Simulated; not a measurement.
Input:

B6P:
```xyz
14
Lattice="2.9847 1.7232 3.9295 -2.9847 1.7232 3.9295 0.0000 -3.4465 3.9295" Properties=species:S:1:pos:R:3 pbc="T T T"
B     -1.5930     0.9197     4.2643
B      1.5930    -0.9197     7.5243
B      0.0000    -1.8394     4.2643
B      0.0000     1.8394     7.5243
B      1.5930     0.9197     4.2643
B     -1.5930    -0.9197     7.5243
B     -0.9342     0.5394     1.3860
B      0.9342    -0.5394    10.4025
B      0.0000    -1.0787     1.3860
B      0.0000     1.0787    10.4025
B      0.9342     0.5394     1.3860
B     -0.9342    -0.5394    10.4025
P      0.0000     0.0000     4.7749
P      0.0000     0.0000     7.0136
```

This is the PBEsol-relaxed structure. Cartesian axes are those of the cell as given.

Q: All from PBEsol (plane waves, PAW), unless another level is named. Estimate the HSE06 gap on the PBEsol cell.

A: 3.25 eV.

Q: What about the formation energy from the elements (no fitted shifts)?

A: -0.29 eV/atom.

Q: What about the hole effective mass?

A: 0.36, 0.75, 7.2 mₑ (principal values).

Q: What about the electron effective mass?

A: 0.19, 0.55, 1.0 mₑ (principal values).

Q: What about the band gap?

A: 2.39 eV (smallest direct gap 2.42 eV).

Q: Give the valence-band maximum.

A: off the standard path, at k = (-0.010, -0.010, 0.245) in fractions of the reciprocal vectors.

Space group R-3m. The workflow started from a Materials Project entry (that database holds measured and hypothetical structures alike); the Crystallography Open Database copy checked does not list it. Whether it is the stable phase at ambient conditions was not checked. The PBEsol relaxation kept the symmetry of its start; its stability against distortions is not shown here. The references are the lowest solids computed at this level, not always the standard phases.

Potentials: the earlier of the program's two PAW sets. The files were generated under PBE; for other functionals the program regenerates the frozen cores, and for LDA and PBEsol the local potential too.
